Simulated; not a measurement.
According to plane-wave PAW PBE, P2Ru in the orthorhombic phase (Pnnm; P on 4g, Ru on 2a) relaxes to a = 5.140 Å, b = 5.922 Å, c = 2.900 Å. Against the elements it lies at -0.64 eV/atom, with no fitted shifts.

The Kohn–Sham gap is 0.49 eV (indirect).

The first step of the workflow began from a Materials Project structure, measured or hypothetical; the Crystallography Open Database files this formula in space group No. 58, but the cells were not matched. Its standing as an ambient phase is unchecked. The cell was relaxed with PBE under the symmetry of its start; whether a distortion lowers the energy is not shown. No spin polarisation was allowed. The references are the lowest solids computed at this level, not always the standard phases. Spin–orbit coupling is left out wherever it is not named.

Potentials: the later of the program's two PAW sets.
